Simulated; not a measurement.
**ThPdGe in the BaPtSb-type structure**

Level of theory: DFT, LDA, scalar-relativistic, no spin polarisation; plane waves to 420 eV with PAW datasets, 8×8×8 k-mesh, Gaussian smearing of 0.05 eV; PAW files: the program's generated set soft_2.

Space group P-6m2 (No. 187). a = 4.380 Å, b = 4.380 Å, c = 3.682 Å, α = 90.00°, β = 90.00°, γ = 120.00°
```
atom  site  symmetry       x       y       z
  Th    1a      -6m2  0.0000  0.0000  0.0000
  Pd    1f      -6m2  0.6667  0.3333  0.5000
  Ge    1d      -6m2  0.3333  0.6667  0.5000
```

The cell came from substitution into a structure type; whether the compound takes it is for experiment to say.

Which orbitals carry the states at the Fermi level, and how many states are there?

Within 0.1 eV of it: Th 6d 53 %, Ge 4p 17 %, Th 5f 14 % (shares among the projected shells). The density of states at the Fermi level is about 1.6 states/eV per cell, averaged over 0.3 eV.

Density of states (tetrahedra, averaged over 0.3 eV; states/eV per cell of 3 atoms; energy in eV from the Fermi level; projections on Löwdin-orthogonalised atomic orbitals, summed over sites):

```
    E  total  Pd 4d  Th 5f  Th 6d  Ge 4p  Th 7s
-5.50    0.0    0.0    0.0    0.0    0.0    0.0
-5.20    1.3    0.5    0.0    0.2    0.4    0.2
-4.90    3.5    1.7    0.0    0.5    0.9    0.2
-4.60    4.0    2.2    0.1    0.5    0.9    0.2
-4.30    3.6    2.5    0.1    0.4    0.5    0.1
-4.00    6.7    5.2    0.1    0.5    0.6    0.1
-3.70    6.8    6.0    0.1    0.3    0.2    0.0
-3.40    4.9    4.1    0.1    0.3    0.2    0.1
-3.10    3.3    2.2    0.0    0.4    0.3    0.1
-2.80    2.0    1.1    0.0    0.4    0.2    0.0
-2.50    1.9    1.0    0.1    0.4    0.3    0.0
-2.20    1.6    0.7    0.1    0.4    0.3    0.0
-1.90    2.1    0.6    0.1    0.5    0.7    0.1
-1.60    2.3    0.6    0.1    0.6    0.8    0.1
-1.30    1.7    0.3    0.1    0.4    0.6    0.0
-1.00    2.4    0.4    0.2    0.6    1.0    0.0
-0.70    1.9    0.3    0.2    0.5    0.7    0.0
-0.40    1.8    0.2    0.2    0.7    0.5    0.0
-0.10    1.8    0.2    0.2    0.9    0.3    0.1
 0.20    1.5    0.1    0.2    0.7    0.3    0.1
 0.50    2.3    0.2    0.4    1.0    0.5    0.1
 0.80    2.5    0.2    0.6    1.2    0.2    0.1
 1.10    0.2    0.0    0.1    0.1    0.0    0.0
 1.40    2.4    0.2    1.3    0.7    0.1    0.0
 1.70    4.7    0.3    3.1    0.9    0.1    0.0
 2.00    9.5    0.3    7.8    0.9    0.2    0.0
```

Spin–orbit coupling, which matters for such heavy elements, is left out.

The LDA single point behind this (3 atoms in its input) took 16 s of wall time on 4 threads (processor not recorded). The program was a development build.
